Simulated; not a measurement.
An input:

Input:
```yaml
crystal:
  lattice:
    - [1.54141, -4.68696, 0.0]
    - [1.54141, 4.68696, 0.0]
    - [0.0, 0.0, 3.86862]
  atoms:
    - { symbol: W, position: [0.639, 0.361, 0.25] }
    - { symbol: Ru, position: [0.918, 0.082, 0.25] }
    - { symbol: W, position: [0.361, 0.639, 0.75] }
    - { symbol: Ru, position: [0.082, 0.918, 0.75] }
kpoints:
  mp_grid: { grid: [11, 11, 9] }
basis: { xc_grid: 2 }
hamiltonian:
  xc: pbe
  pseudopotentials: { kind: paw }
scf:
  occupations: { method: gaussian, width: 0.1 }
relax:
  f_tol: 0.02
  max_steps: 150
  cell: {}
output: { eigenvalues: true }
```

Problem. How many symmetry operations and irreducible k-points will the run report?

Solution. 8 operations, 180 of 1089 k-points.

Problem. With a cutoff of 420 eV, how many plane waves at Γ?

Solution. 1079.

It took around 4 core-minutes (rough) on shared server cores.

Space group Cmcm. The start of the workflow was typed in or built on a structure type; neither database checked (COD, Materials Project) lists it. Whether it is the stable phase at ambient conditions was not checked. The PBE relaxation kept the symmetry of its start; whether a distortion lowers the energy is not shown. The run is not spin-polarised. Its formation energy is positive at this level, so the cell may be metastable or incomplete. Spin–orbit coupling is left out wherever it is not named.

Potentials: the later of the program's two PAW sets.

The program is a plane-wave DFT code.
